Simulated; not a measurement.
## From formation energies to a reaction energy: KSe3

Method: DFT PBE, scalar-relativistic, plane waves, PAW. All cells share a 420 eV cutoff and Γ-centred k meshes spaced at most about 0.3 Å⁻¹ (about 0.25 or finer for metals, 2π included). No spin polarisation.

Energies over the elements count from the elements' standard structures at the same level, with no fitted energy shifts.

These are static total energies at zero pressure. In KSe3 P6/mmm an odd number of electrons in the primitive cell allows no gap without spin; a larger cell or a magnetic state could open one. A magnetic state wasn't ruled out in cells without spin, among them KSe3 P6/mmm. The reference form of Se is held partly by dispersion forces, which this level lacks.

A trial structure of KSe3 (reached from: random cell; relaxed: space group P6/mmm (No. 191), a = 5.032 Å, c = 6.163 Å) has a formation energy of -0.153 eV/atom. At its composition the lowest mixture among the elements and 5 reference phases computed alike (others may be missing) consists of these:

```
             phase             source  ΔE_f (eV/atom)
        Se (solid)            element           0.000
K2Se5 (P2_12_12_1)  Materials Project          -0.585
```

Question: Write the balanced decomposition and find its energy per atom, per formula unit and per mole of formula units.

Answer: Balancing K and Se gives 2 KSe3 → Se + K2Se5. The left side holds 8 atoms, and the products take 1/8 (Se) and 7/8 (K2Se5) of them. The mixture therefore lies at 1/8 × (0.000) + 7/8 × (-0.585) = -0.512 eV/atom. The reaction energy is -0.512 − (-0.153) = -0.359 eV/atom. Times 4 atoms that is -1.436 eV per KSe3, and times 96.485 it is -139 kJ per mole of KSe3. Decomposition is downhill, so the trial structure is unstable against this mixture.
